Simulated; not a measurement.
Input file for the program:

Input:
```yaml
crystal:
  lattice:
    - [3.9906750003, 0.0, 0.0]
    - [-1.9953375002, 3.4560259285, 0.0]
    - [0.0, 0.0, 27.0]
  periodic: [true, true, false]
  atoms:
    - { symbol: Ga, position: [0.3333333333, 0.6666666667, 0.5095156308] }
    - { symbol: As, position: [0.6666666667, 0.3333333333, 0.4904843692] }
kpoints:
  mp_grid: { grid: [12, 12, 1] }
hamiltonian:
  xc: r2scan
  dispersion: d4
  pseudopotentials: { kind: paw }
scf:
  occupations: { method: fixed }
checkpoint: { read: static.run }
output: { write_density: true, elf: true, volumetric_format: npy }
```

Output (shortened):

```
Pseudopotential: Ga, paw, valence charge 13
Pseudopotential: As, paw, valence charge 15
Functional definition: r2SCAN
Crystal: 2 atoms, lattice volume = 372.381 Å³
Basis set: ecut = 500 eV, 9513 PW (Γ), exchange–correlation on 120×120×800 points (64 copies of the dense FFT grid, shifted against one another)
Bands: 18, of which v1, the nominal top of the filled ones, is band 14 counted from 1 (13 counted from 0)
Symmetry: 6 space group operations
Space group: P3m1 (ITA 156), of the structure as read, at distance tolerance 7.2e-5 Å
k-points: 19 of 144 (time reversal used)
Stability of the state it starts from, as read at its close in the unpolarized treatment …
iter 1 solved again at ethr=2.15e-7 eV; its pass at ethr=3.10e-3 eV (dr2=6.02e-5 eV) is discarded
SCF iter   1: F=—  HF=-8654.896784 eV  |F-HF|=—  |Δ(HF+E_count)|=         —  Δρ=4.30e-7  dr2=5.02e-10  dr2_τ=2.03e-11  ethr=2.15e-7  ⟨swp⟩=6.2  Hψ=3012  notcnv=0  defer=38
preconditioner: auto → none
SCF iter   2: F=-8654.896784 eV  HF=-8654.896784 eV  |F-HF|=1.24e-10  |Δ(HF+E_count)|=   1.03e-7  Δρ=2.38e-7  dr2=2.12e-10  dr2_τ=1.97e-11  ethr=1.79e-12  ⟨swp⟩=17.7  Hψ=2408  notcnv=0
SCF 1 converged in 2 iterations: F = -8654.896784 eV  dr2 = 2.12e-10
SCF converged after 2 iterations
Free energy (F): -8654.896784 eV
Harris-Foulkes:  -8654.896784 eV  (|F-HF|=1.24e-10)
Internal energy: -8654.896784 eV  (E = F + TS)
E sigma→0 (E₀):  -8654.896784 eV
Fermi energy:    -5.411284 eV
--- Per-component energies (eV) ---
  E_band       = -688.706109
  E_kinetic    = 216.974089
  E_local      = -35247.688411  (includes V_loc(G=0)·N_el)
  E_nonlocal   = -244.095333
  E_hartree    = 17461.875510
  E_xc         = -135.604685
  E_vxc        = -142.939082  (∫ρ·V_xc dr)
  E_paw        = -3850.278670  (= ΣΔE_a)
  E_vpaw       = -202.621862  (= ΣTr[D̂ρ^β])
  E_aug_tail   = -0.000046  (compensation charges beyond the density's cutoff)
  E_vtau       = 7.914111  (kinetic-family band-sum trace: ∫τ·v_τ [+ j·A + Jᵃ·Aᵃ] dr)
  E_ewald      = 13146.137319
  E_disp       = -0.106079  (pairwise vdW)
  E_core_change = -2.110478  (= ΣΔE_core)
  E_smearing   =  0.000000  (= −TS)
  E_closure    =  0.000000  (closes the sum)
  Σ components = -8654.896784   (vs F -8654.896784, Δ=0.00e0)
  [band-id]    e_kinetic+e_local+e_nonlocal+2·e_hartree+e_vxc+e_vpaw+e_augmentation_tail+e_vtau = -688.705515   (vs E_band -688.706109, Δ=5.95e-4)
--- Band table (eV; the first three rows and the last of 19) ---
  k-point 0: bands = ["-40.6039", "-40.6039", "-40.5521", "-40.5521", "-40.5467", "-20.4136", "-20.2902", "-20.2902", "-20.2271", "-20.2271", "-17.1561", "-7.9341", "-5.6183", "-5.6183", "-3.7246", "-1.4474 (-1.4474°)", "-0.1080", "0.0015"]
  k-point 1: bands = ["-40.6040", "-40.6038", "-40.5521", "-40.5521", "-40.5467", "-20.4108", "-20.2923", "-20.2887", "-20.2280", "-20.2255", "-17.0856", "-7.9355", "-6.3633", "-5.7663", "-3.0449", "-1.3634 (-1.3634°)", "-0.1022", "-0.0161"]
  k-point 2: bands = ["-40.6040", "-40.6035", "-40.5522", "-40.5521", "-40.5465", "-20.4040", "-20.2974", "-20.2851", "-20.2306", "-20.2207", "-16.8784", "-8.3198", "-7.0953", "-6.1201", "-2.3969", "-1.2582 (-1.2582°)", "0.0809", "0.2934"]
  k-point 18: bands = ["-40.6033", "-40.6033", "-40.5525", "-40.5524", "-40.5455", "-20.3762", "-20.3118", "-20.2803", "-20.2395", "-20.1978", "-15.2846", "-11.6681", "-8.8934", "-5.4113", "-3.2617", "0.5642", "1.7254", "2.6030"]
  ° read free of the cell's end (the report's vacuum.weakly_bound_levels)
```

Cost: about 30 core-seconds (a rough figure) on shared cores.

The layer was typed in or built on a layer type; whether it exists free-standing was not checked. Symmetry was held in the r²SCAN+D4 relaxation; its stability against distortions is not shown here. Spin–orbit coupling is left out wherever it is not named.

Potentials: the later of the program's two PAW sets.

The program is a plane-wave DFT code.
